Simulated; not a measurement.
A starting guess for Y$_{3}$Si:

```yaml
crystal:
  lattice:
    - [0.00000, 4.13996, 4.13996]
    - [4.13996, 0.00000, 4.13996]
    - [4.13996, 4.13996, 0.00000]
  atoms:
    - { symbol: Si, position: [0.00000, 0.00000, 0.00000] }
    - { symbol: Y, position: [0.50000, 0.50000, 0.50000] }
    - { symbol: Y, position: [0.25000, 0.25000, 0.25000] }
    - { symbol: Y, position: [0.75000, 0.75000, 0.75000] }
```

What pressure does the unnamed program at the PBE level (PAW) find here?

-9.0 GPa.

Cell and atoms are relaxed under the start's symmetry. What changes?

The volume shrinks by 28.6 % and the energy changes by -380 meV/atom; space group Fm-3m. Structure at the end of this first relaxation, on a coarse k-mesh:
```yaml
crystal:
  lattice:
    - [0.00000, 3.70049, 3.70049]
    - [3.70049, 0.00000, 3.70049]
    - [3.70049, 3.70049, 0.00000]
  atoms:
    - { symbol: Si, position: [0.00000, 0.00000, 0.00000] }
    - { symbol: Y, position: [0.50000, 0.50000, 0.50000] }
    - { symbol: Y, position: [0.25000, 0.25000, 0.25000] }
    - { symbol: Y, position: [0.75000, 0.75000, 0.75000] }
```

The cell is a constructed one: a structure type filled with these elements; neither database checked (COD, Materials Project) lists it. Its standing as an ambient phase is unchecked. The PBE relaxation kept the symmetry of its start; its stability against distortions is not shown here. No spin polarisation was allowed.

Potentials: the later of the program's two PAW sets.
